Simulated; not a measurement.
CuI (zinc blende, F-43m) at seven volumes, plane-wave PAW PBE, scaled uniformly. One row is withheld.

```json
[
 {"V (Å³/atom)": "25.553", "P (GPa)": "?", "gap on the k-mesh (eV)": "?"},
 {"V (Å³/atom)": "26.395", "P (GPa)": "2.84", "gap on the k-mesh (eV)": "1.27"},
 {"V (Å³/atom)": "27.238", "P (GPa)": "1.29", "gap on the k-mesh (eV)": "1.18"},
 {"V (Å³/atom)": "28.080", "P (GPa)": "0.00", "gap on the k-mesh (eV)": "1.10"},
 {"V (Å³/atom)": "28.922", "P (GPa)": "-1.07", "gap on the k-mesh (eV)": "1.03"},
 {"V (Å³/atom)": "29.765", "P (GPa)": "-1.95", "gap on the k-mesh (eV)": "0.96"},
 {"V (Å³/atom)": "30.607", "P (GPa)": "-2.68", "gap on the k-mesh (eV)": "0.90"}
]
```

Fit the shown pressures and predict the withheld one.

P = (3/2)B₀(x^(7/2) − x^(5/2))[1 + (3/4)(B′ − 4)(x − 1)] with x = (V₀/V)^(2/3). Least squares on the six rows gives V₀ = 28.080 Å³/atom, B₀ = 39.0 GPa, B′ = 5.26. At V = 25.553, x = 1.0649 and P = 4.71 GPa. The run itself gave 4.71 GPa.

Do the same for the gap.

A parabola in y = ln(V/V₀) gives E_g = 1.10 + (-2.6)y + (3)y² eV; at y = -0.0943 that is 1.37 eV. The run gave 1.37 eV.

Symmetry was held in the PBE relaxation; phonons on a q-mesh show no instability. No spin polarisation was allowed. Spin–orbit coupling is left out wherever it is not named.

Potentials: the later of the program's two PAW sets.
